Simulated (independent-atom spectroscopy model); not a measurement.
Calculated thin-foil intensities (RBEB ionisation, xraylib yields and rates) for an ideal detector. Only a fixed set of main lines is modelled (Kα, Kβ; from Sc Lℓ, Lη, Lα, Lβ1-4,6,15, Lγ1-3; from Gd Mα and Mβ, which are rough), and Siegbahn partners within 80 eV are merged at their weighted mean. Lines under 0.5 % are left out. Conditions: 80 keV beam, spectrum up to 10 keV.

**Question.** Which composition gives this spectrum?

```
energy (keV)  relative intensity
       1.487               100.0
       1.554                 1.3
       2.634                 2.9
       2.806                0.88
       2.984                78.9
       3.151                29.9
       3.223                 7.3
       3.256                0.56
       3.348                 7.2
       3.520                 2.8
       3.747                 1.3
       5.177                 1.4
       5.843                33.6
       6.438                 2.2
       6.457                14.7
       6.571                 3.2
       6.844                 5.6
       7.484                 2.5
       7.784                 1.3
```

In this model the signal per atom, relative to the largest, is 0.845 for the peak at 1.487, 1.00 for the peak at 2.984, 0.853 for the peak at 5.843.

A. EuAlAg₄
B. EuAl₂Ag₃
C. Eu₂Al₃Ag
D. EuAl₃Ag₂

**Answer.** D. Assignments: 1.487 Al Kα1,2, 1.554 Al Kβ1,3, 2.634 Ag Lℓ, 2.806 Ag Lη, 2.984 Ag Lα1,2, 3.151 Ag Lβ1, 3.223 Ag Lβ3,4, 3.256 Ag Lβ6, 3.348 Ag Lβ2,15, 3.520 Ag Lγ1, 3.747 Ag Lγ2,3, 5.177 Eu Lℓ, 5.843 Eu Lα1,2, 6.438 Eu Lβ4, 6.457 Eu Lβ1, 6.571 Eu Lβ3, 6.844 Eu Lβ2,15, 7.484 Eu Lγ1, 7.784 Eu Lγ2,3. Intensity over signal per atom gives Al 100.0/0.845 ≈ 120, Ag 78.9/1.00 ≈ 79, Eu 33.6/0.853 ≈ 39, in the ratio 3 : 2 : 1.
